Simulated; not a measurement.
CeO$_{2}$:
```cif
data_CeO2
_chemical_formula_sum 'Ce1 O2'
_space_group_name_H-M_alt 'P 1'
_space_group_IT_number 1
_cell_length_a 3.78914
_cell_length_b 3.78914
_cell_length_c 3.78914
_cell_angle_alpha 60.000
_cell_angle_beta 60.000
_cell_angle_gamma 60.000
loop_
_space_group_symop_operation_xyz
  'x, y, z'
loop_
_atom_site_label
_atom_site_type_symbol
_atom_site_fract_x
_atom_site_fract_y
_atom_site_fract_z
_atom_site_occupancy
Ce1 Ce 0.00000 0.00000 0.00000 1
O1 O 0.25000 0.25000 0.25000 1
O2 O 0.75000 0.75000 0.75000 1
```

Relaxed with LDA.

**Question.** Decompose the optical modes at the zone centre into irreducible representations, and say which are infrared and Raman allowed.

**Answer.** Point group m-3m: Γ_opt = T1u + T2g. Infrared: T1u. Raman: T2g.

**Question.** Assign frequencies (DFPT, LDA (plane waves, PAW); without the LO–TO term).

**Answer.** T1u 293, T2g 447 cm⁻¹.

Space group Fm-3m (fluorite). The cell was relaxed with LDA under the symmetry of its start; phonons on a q-mesh show no instability. No spin polarisation was allowed. The 4f shell is in the valence. No Hubbard U is applied. Scalar-relativistic: spin–orbit coupling is off unless named, which matters more the heavier the elements.

Potentials: the later of the program's two PAW sets.
